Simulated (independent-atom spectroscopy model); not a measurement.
# X-ray reflectivity of Nb / InP

Calculated: specular X-ray reflectivity by Parratt recursion with Névot-Croce roughness and Henke factors; no beam divergence or background; θ is the grazing angle of incidence, not 2θ. Photon energy 17479.3 eV; layers from the top.

```tsv
layer	density (g/cm³)	thickness (nm)	roughness of its top (nm)
Nb	8.25	19.6	0.93
InP	4.81	substrate	0.21
```

```tsv
θ (°)	log₁₀ R
0.07	-0.01
0.09	-0.01
0.11	-0.01
0.13	-0.02
0.15	-0.03
0.17	-0.09
0.19	-0.57
0.21	-1.46
0.23	-1.12
0.25	-1.54
0.27	-2.57
0.29	-2.07
0.31	-1.93
0.33	-2.25
0.35	-3.20
0.37	-3.04
0.39	-2.61
0.41	-2.68
0.43	-3.19
0.45	-4.99
0.47	-3.47
0.49	-3.18
0.51	-3.33
0.53	-3.93
0.55	-5.22
0.57	-3.92
0.59	-3.70
0.61	-3.86
0.63	-4.40
0.65	-4.90
0.67	-4.33
0.69	-4.16
0.71	-4.29
0.73	-4.67
0.75	-4.91
0.77	-4.66
0.79	-4.55
0.81	-4.64
0.83	-4.88
0.85	-5.01
0.87	-4.93
0.89	-4.87
0.91	-4.94
0.93	-5.08
0.95	-5.17
0.97	-5.16
0.99	-5.14
1.01	-5.19
1.03	-5.28
1.05	-5.34
1.07	-5.36
1.09	-5.38
1.11	-5.41
1.13	-5.47
1.15	-5.52
1.17	-5.55
1.19	-5.58
1.21	-5.62
1.23	-5.66
1.25	-5.71
```

The reflectivity stays below one half from 0.19° on. Away from its ends the grid shows 9 minima deeper than 0.02 in log₁₀ R, and log₁₀ R is -5.7 at 1.25°.
